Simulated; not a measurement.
## Strain response of YAl₂Ge₂

All numbers below come from DFT r2SCAN, scalar-relativistic, plane waves, PAW. Settings: 500 eV cutoff, 12×12×6 k-mesh, Gaussian smearing of 0.10 eV, no spin polarisation.

Reference structure (relaxed):

```xyz
5
Lattice="4.2353 0.0000 0.0000 -2.1176 3.6679 0.0000 0.0000 0.0000 6.6619" Properties=species:S:1:pos:R:3 pbc="T T T"
Y     0.0000    0.0000    0.0000
Al    0.0000    2.4452    4.2845
Al    2.1176    1.2226    2.3774
Ge    0.0000    2.4452    1.7326
Ge    2.1176    1.2226    4.9293
```

Deformation: biaxial strain in the a-b plane, with the length and tilt of c and the atoms relaxed, all within the symmetry that the strain leaves. Energies are extrapolated to zero smearing.

```csv
strain (%),ΔE (meV/atom),a (Å),b (Å),c (Å)
-3.0,16.0,4.108,4.108,6.834
-2.0,6.8,4.151,4.151,6.776
-1.0,1.6,4.193,4.193,6.718
+0.0,0.0,4.235,4.235,6.662
+1.0,1.5,4.278,4.278,6.609
+2.0,6.2,4.320,4.320,6.561
+3.0,14.0,4.362,4.362,6.515
```

Q: What stiffness (1/V) d²E/dε² at zero strain does a cubic fit over all points give?

A: A cubic fit gives (1/V) d²E/dε² = 260 GPa at zero strain (twice the biaxial modulus).

Q: How does the free axis c answer a small strain?

A: Between the innermost points its strain is -0.82 times the applied one.

Wall times with 5 atoms in the input, where recorded: r2SCAN single point, 40 s; r2SCAN cell relaxation (6 runs), 3.1 to 3.7 min each. They ran on one thread of Arm Neoverse V1. This isn't a like-for-like benchmark. The hosts were shared with other jobs. The program was a development build.
